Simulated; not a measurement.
**Si as a free-standing sheet: computed properties**

Si:
```
CELL_PARAMETERS angstrom
      5.40457     0.00000     0.00000
      0.00000     5.40457     0.00000
      0.00000     0.00000    26.00000
ATOMIC_POSITIONS crystal
  Si 0.79617 0.50000 0.50000
  Si 0.20383 0.50000 0.50000
  Si 0.50000 0.79617 0.50000
  Si 0.50000 0.20383 0.50000
```
Free-standing layer in the xy plane with vacuum along z and no interaction between images.

Method: plane-wave PAW r²SCAN+D4. Lattice and atoms are relaxed at this level; other levels are named.

**Structure**

- In-plane lattice: a = 5.405 Å
- Distance between the outermost nuclei: 0.00 Å

**Electronic structure**

- Electronic character = metallic
- Work function = 4.81 eV

Space group P4/mmm. The layer was typed in or built on a layer type; whether it exists free-standing was not checked. It is flat by the symmetry kept. The cell was relaxed with r²SCAN+D4 under the symmetry of its start; whether a distortion lowers the energy is not shown.

Potentials: the later of the program's two PAW sets.
